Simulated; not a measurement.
A relaxed cell of WC (Fm-3m (No. 225)), relaxed on a k-mesh at least as fine as the one used below. Method: PBE (plane waves to 420 eV, PAW, scalar-relativistic). Γ-centred k-mesh 13×13×13 on the run's cell (coarser than for final values), Fermi–Dirac smearing 0.05 eV.

```
CELL_PARAMETERS angstrom
      0.00000     4.38004     4.38004
      2.19002     2.19002     4.38004
      2.19002     2.19002     0.00000
ATOMIC_POSITIONS crystal
  C  0.00000 0.00000 0.00000
  C  0.50000 0.00000 0.00000
  W  0.00000 0.50000 0.50000
  W  0.50000 0.50000 0.50000
```

The atoms are displaced along an unstable phonon of this cell by (Å):

```json
[
 {"atom": "C1", "ux": "0.000", "uy": "0.000", "uz": "-0.150"},
 {"atom": "C2", "ux": "0.000", "uy": "0.000", "uz": "0.150"},
 {"atom": "W3", "ux": "0.000", "uy": "0.000", "uz": "-0.138"},
 {"atom": "W4", "ux": "0.000", "uy": "0.000", "uz": "0.138"}
]
```

**Question.** What forces (eV/Å) and pressure result?

**Answer.** 
```json
[
 {"atom": "C1", "Fx": "0.00", "Fy": "0.00", "Fz": "0.58"},
 {"atom": "C2", "Fx": "0.00", "Fy": "0.00", "Fz": "-0.58"},
 {"atom": "W3", "Fx": "0.00", "Fy": "0.00", "Fz": "0.41"},
 {"atom": "W4", "Fx": "0.00", "Fy": "0.00", "Fz": "-0.41"}
]
```

Pressure 0.0 GPa.

The undisplaced cell is probably no minimum: from this displacement the run went on to P4/nmm (No. 129), 0.03 eV/atom below it.

No spin polarisation in the result.

The first start was generated by placing the elements on the sites of a structure type. Materials Project lists a structure of WC in the same space group, Fm-3m (No. 225); the sites were not compared with it, nor with measured phases. Known forms of WC include space group No. 187.
